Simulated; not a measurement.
**Bi2S3: do the settings matter for the field gradients?**

This input was run with an electronic-structure code:

```yaml
crystal:
  lattice:
    - [11.345, 0.0, 0.0]
    - [0.0, 3.994, 0.0]
    - [0.0, 0.0, 11.193]
  atoms:
    - { symbol: Bi, position: [0.4835, 0.25, 0.3257] }
    - { symbol: Bi, position: [0.0165, 0.75, 0.8257] }
    - { symbol: Bi, position: [0.9835, 0.25, 0.1743] }
    - { symbol: Bi, position: [0.5165, 0.75, 0.6743] }
    - { symbol: Bi, position: [0.3407, 0.75, 0.0339] }
    - { symbol: Bi, position: [0.1593, 0.25, 0.5339] }
    - { symbol: Bi, position: [0.8407, 0.75, 0.4661] }
    - { symbol: Bi, position: [0.6593, 0.25, 0.9661] }
    - { symbol: S, position: [0.2835, 0.25, 0.1943] }
    - { symbol: S, position: [0.2165, 0.75, 0.6943] }
    - { symbol: S, position: [0.7835, 0.25, 0.3057] }
    - { symbol: S, position: [0.7165, 0.75, 0.8057] }
    - { symbol: S, position: [0.5495, 0.75, 0.1286] }
    - { symbol: S, position: [0.9505, 0.25, 0.6286] }
    - { symbol: S, position: [0.0495, 0.75, 0.3714] }
    - { symbol: S, position: [0.4505, 0.25, 0.8714] }
    - { symbol: S, position: [0.3767, 0.75, 0.4414] }
    - { symbol: S, position: [0.1233, 0.25, 0.9414] }
    - { symbol: S, position: [0.8767, 0.75, 0.0586] }
    - { symbol: S, position: [0.6233, 0.25, 0.5586] }
kpoints:
  mp_grid: { grid: [3, 7, 3] }
scf:
  occupations: { method: fermi_dirac, width: 0.2 }
  algorithm: direct_min
hamiltonian:
  xc: lda
  pseudopotentials: { kind: paw }
output:
  forces: true
  stress: true
  populations: true
  efg:
    quadrupole_moments_barn: { Bi: -0.516, S: -0.0694 }
    contact_densities: true
```

It converged. Of its output the block on the nuclei alone is shown, without the SCF iterations, energies, forces and stress (one atom of each set):

```
--- PAW observables at the nuclei: V_zz in 10²¹ V/m², potentials from the cell's mean, atoms counted from 1 ---
  atom   1  Bi V_zz =    -9.686586   η = 0.9763   by run symmetry: allowed   C_q = +120.8578 MHz
            electrostatic potential = -17827.648352 V   contact ρ = 17837820.008704 e/Å³
  atom   5  Bi V_zz =   -23.271313   η = 0.0134   by run symmetry: allowed   C_q = +290.3521 MHz
            electrostatic potential = -17827.651263 V   contact ρ = 17837800.655936 e/Å³
  atom   9  S  V_zz =    -2.516571   η = 0.5028   by run symmetry: allowed   C_q = +4.2230 MHz
            electrostatic potential = -1635.865399 V   contact ρ = 19608.679615 e/Å³
  atom  13  S  V_zz =    +4.872137   η = 0.8150   by run symmetry: allowed   C_q = -8.1759 MHz
            electrostatic potential = -1635.861166 V   contact ρ = 19607.886937 e/Å³
  atom  17  S  V_zz =    -9.312355   η = 0.2698   by run symmetry: allowed   C_q = +15.6269 MHz
            electrostatic potential = -1635.974917 V   contact ρ = 19607.987659 e/Å³
```

Q: Can these gradients be trusted, and how do they compare with a run on standard settings?

A: Not as converged values. Against the standard input the change is `hamiltonian.xc`: pbe → lda; `scf.occupations.width`: 0.02 → 0.2; `scf.algorithm`: not typed → direct_min. A site carries the number of its first atom; V_zz in 10²¹ V/m².

| site | V_zz standard | η standard | V_zz here | η here |
| --- | --- | --- | --- | --- |
| Bi1 | 10.01 | 0.99 | -9.69 | 0.98 |
| Bi5 | -24.2 | 0.03 | -23.3 | 0.01 |
| S9 | -2.47 | 0.53 | -2.52 | 0.50 |
| S13 | 4.76 | 0.84 | 4.87 | 0.81 |
| S17 | -9.37 | 0.27 | -9.31 | 0.27 |

The largest change of V_zz along a kept axis is on Bi5, from -24.2 to -23.3. In per cent, |V_zz| changes by -4 on Bi, -1 to +2 on S (all sites that start above 0.5, bar those whose gradient vanishes or changes sign or whose main axis turns by over 40°). On Bi1 the largest principal value lies along another axis in the second run, so the two V_zz can't be compared directly. SCF iterations: 8 and 8. In the changed run the smearing of 0.20 eV is wide against a gap of 1.3 eV, so its values aren't converged ones.

On the reference run: The values hang on the deposited positions: relaxing the atoms moves V_zz on Bi1 from 10.01 to 7.66, on Bi5 from -24.2 to -19.52. Spin–orbit coupling is left out, which by the program's warning shifts gradients at and beside heavy atoms such as Bi by some per cent, and by up to a factor of two.

Time and hardware: 3 timed runs behind this (inputs of 20 atoms) took 72 s to 5.6 min of wall time each, on 2 threads of Intel Xeon at 2.5 GHz (Skylake/Cascade Lake). Launch command: `dft run input.yaml --threads 2 --pin off --max-ram 5120MiB --backend cpu --events-out ev --progress --plain --runs-dir out`. The hosts were shared, so the times are rough. The program was a development build.
